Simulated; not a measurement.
With r²SCAN in a plane-wave PAW code, SiRu in the CsCl type structure (Pm-3m) relaxes to a = 2.913 Å. Its formation energy from the elements is -0.65 eV/atom, with no fitted shifts.

Electronic character: metallic (no gap).

The bulk modulus is 280 GPa.

The cell is a constructed one: a structure type filled with these elements; the Crystallography Open Database copy checked does not list it. Whether it is the stable phase at ambient conditions was not checked. Symmetry was held in the r²SCAN relaxation; its stability against distortions is not shown here. The run is not spin-polarised. The references are the lowest solids computed at this level, not always the standard phases. Spin–orbit coupling is left out wherever it is not named.

Potentials: the later of the program's two PAW sets.
